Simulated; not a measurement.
A run. Input:

Input:
```yaml
crystal:
  lattice:
    - [2.7157739594, 0.0, 0.0]
    - [-1.3578869797, 2.3519292397, 0.0]
    - [0.0, 0.0, 4.289785961]
  atoms:
    - { symbol: Os, position: [0.3333333333, 0.6666666667, 0.25] }
    - { symbol: Os, position: [0.6666666667, 0.3333333333, 0.75] }
kpoints:
  mp_grid: { grid: [17, 17, 10] }
  band_path:
    path:
      - [[0.0, 0.0, 0.0], [0.5, 0.0, 0.0], [0.3333333333, 0.3333333333, 0.0], [0.0, 0.0, 0.0], [0.0, 0.0, 0.5], [0.5, 0.0, 0.5], [0.3333333333, 0.3333333333, 0.5], [0.0, 0.0, 0.5]]  # Γ-M-K-Γ-A-L-H-A
      - [[0.5, 0.0, 0.5], [0.5, 0.0, 0.0]]  # L-M
      - [[0.3333333333, 0.3333333333, 0.5], [0.3333333333, 0.3333333333, 0.0]]  # H-K
    npoints: 12
basis: { xc_grid: 2 }
hamiltonian:
  xc: lda
  pseudopotentials: { paw: { folder: ./paw }, kind: paw }
scf:
  n_extra_bands: 8
  convergence: { dr2_threshold: 0.0000000001 }
  occupations: { method: gaussian, width: 0.1 }
checkpoint: { write: metal.run }
output:
  forces: true
  stress: true
  eigenvalues: true
  cutoff_correction: 700 eV
  dos:
    e_range: [-15.0, 12.0]
    de: 0.05
    nscf_kmesh: { grid: [26, 26, 15] }
    projected: { site_lists: { cell: [Os] } }
```

Output (shortened):

```
Pseudopotential: Os, paw, valence charge 16
Functional definition: SPW92
Crystal: 2 atoms, lattice volume = 27.400 Å³
Basis set: ecut = 420 eV, 537 PW (Γ), exchange–correlation on 40×40×60 points (8 copies of the dense FFT grid, shifted against one another)
Bands: 24, of which v1, the nominal top of the filled ones, is band 16 counted from 1 (15 counted from 0)
Symmetry: 24 space group operations
Space group: P63/mmc (ITA 194), of the structure as read, at distance tolerance 3.0e-5 Å
k-points: 198 of 2890
SCF iter   1: F=—  HF=-22239.404411 eV  |F-HF|=—  |Δ(HF+E_count)|=         —  Δρ=6.10e-2  dr2=8.35e-1  ethr=3.10e-3  ⟨swp⟩=5.1  Hψ=21006  notcnv=0  defer=46
preconditioner: auto → none
SCF iter   2: F=—  HF=-22239.178146 eV  |F-HF|=—  |Δ(HF+E_count)|=   2.26e-1  Δρ=3.59e-2  dr2=2.81e-1  ethr=2.61e-3  ⟨swp⟩=2.0  Hψ=7249  notcnv=0  defer=528
SCF iter   3: F=—  HF=-22239.071538 eV  |F-HF|=—  |Δ(HF+E_count)|=   1.07e-1  Δρ=1.66e-3  dr2=3.85e-4  ethr=8.79e-4  ⟨swp⟩=2.0  Hψ=6650  notcnv=0  defer=589
SCF iter   4: F=—  HF=-22239.071197 eV  |F-HF|=—  |Δ(HF+E_count)|=   3.42e-4  Δρ=2.22e-4  dr2=5.22e-6  ethr=1.20e-6  ⟨swp⟩=2.2  Hψ=7121  notcnv=0  defer=588
SCF iter   5: F=—  HF=-22239.071194 eV  |F-HF|=—  |Δ(HF+E_count)|=   2.43e-6  Δρ=4.35e-5  dr2=3.17e-7  ethr=1.63e-8  ⟨swp⟩=2.3  Hψ=7353  notcnv=0  defer=588
SCF iter   6: F=—  HF=-22239.071199 eV  |F-HF|=—  |Δ(HF+E_count)|=   5.12e-6  Δρ=6.83e-6  dr2=7.25e-9  ethr=9.90e-10  ⟨swp⟩=2.4  Hψ=6502  notcnv=0  defer=588
SCF iter   7: F=-22239.071199 eV  HF=-22239.071199 eV  |F-HF|=5.82e-11  |Δ(HF+E_count)|=   1.89e-9  Δρ=1.25e-6  dr2=8.49e-11  ethr=1.00e-12  ⟨swp⟩=7.9  Hψ=23636  notcnv=0
SCF 1 converged in 7 iterations: F = -22239.071199 eV  dr2 = 8.49e-11
NSCF: frozen V_eff on 111 k-points
NSCF: frozen V_eff on 560 k-points
SCF converged after 7 iterations
Free energy (F): -22239.071199 eV
Harris-Foulkes:  -22239.071199 eV  (|F-HF|=5.82e-11)
Internal energy: -22239.064214 eV  (E = F + TS)
E sigma→0 (E₀):  -22239.067707 eV
Entropy (-TS):   -0.006985 eV (-3.493 meV/atom)
Estimated correction to a cutoff of 700 eV: -0.003808 eV
Fermi energy:    26.350018 eV
--- Per-component energies (eV) ---
  E_band       = -122.909687
  E_kinetic    = 987.699123
  E_local      = -1796.191101  (includes V_loc(G=0)·N_el)
  E_nonlocal   = 405.809029
  E_hartree    = 642.638304
  E_xc         = -466.614090
  E_vxc        = -494.226766  (∫ρ·V_xc dr)
  E_paw        = -17564.412451  (= ΣΔE_a)
  E_vpaw       = -511.277228  (= ΣTr[D̂ρ^β])
  E_aug_tail   = 0.000853  (compensation charges beyond the density's cutoff)
  E_ewald      = -4448.719527
  E_core_change = 0.725646  (= ΣΔE_core)
  E_smearing   = -0.006985  (= −TS)
  E_closure    = 0.000000  (closes the sum)
  Σ components = -22239.071199   (vs F -22239.071199, Δ=0.00e0)
  [band-id]    e_kinetic+e_local+e_nonlocal+2·e_hartree+e_vxc+e_vpaw+e_augmentation_tail = -122.909481   (vs E_band -122.909687, Δ=2.06e-4)
--- Forces (eV/Å), atoms counted from 1 ---
  atom   1  Os     0.00000000     0.00000000     0.00000000
  atom   2  Os     0.00000000     0.00000000     0.00000000
  max |Σ_I F_I| component: 0.00e0 eV/Å
--- Stress (GPa, compression-positive) ---
       -0.007418       0.000000       0.000000
        0.000000      -0.007418       0.000000
        0.000000       0.000000      -0.005747
  P = ⅓ Tr σ = -0.0069 GPa (-0.069 kbar)
--- Band table (eV; the first three rows and the last of 198) ---
  k-point 0: bands = ["-60.4209", "-60.2933", "-20.3829", "-19.3787", "-19.3787", "-19.1874", "-19.1874", "-19.1234", "15.1673", "18.2945", "23.1265", "23.1265", "23.3975", "23.9991", "23.9991", "24.6803", "24.6803", "26.4048", "28.0423", "28.0423", …
  k-point 1: bands = ["-60.4178", "-60.2965", "-20.3540", "-19.3741", "-19.3741", "-19.1921", "-19.1921", "-19.1563", "15.2967", "18.3145", "23.0440", "23.0440", "23.3221", "23.9133", "23.9133", "24.8790", "24.8790", "25.9758", "28.0621", "28.0621", …
  k-point 2: bands = ["-60.4088", "-60.3056", "-20.2694", "-19.3606", "-19.3606", "-19.2512", "-19.2058", "-19.2058", "15.6725", "18.3526", "22.8983", "22.8983", "23.1182", "23.6913", "23.6913", "24.9756", "25.3627", "25.3627", "28.0735", "28.0735", …
  k-point 197: bands = ["-60.2860", "-60.2860", "-20.1367", "-20.1367", "-19.8309", "-19.8309", "-19.3495", "-19.3495", "20.1891", "20.1891", "21.2921", "21.2921", "22.7865", "22.7865", "24.9012", "24.9012", "28.0185", "28.0185", "34.5277", "34.5277", …
```

Cost: around 21 core-seconds (rough) on shared cores.

Space group P6_3/mmc (hcp (Mg type)). The LDA relaxation kept the symmetry of its start; of distortions, only those at the zone centre were tested. No spin polarisation was allowed. Scalar-relativistic: spin–orbit coupling is off unless named, which matters more the heavier the elements.

Potentials: the earlier of the program's two PAW sets. The files were generated under PBE; for other functionals the program regenerates the frozen cores, and for LDA and PBEsol the local potential too.

The program is a plane-wave DFT code.
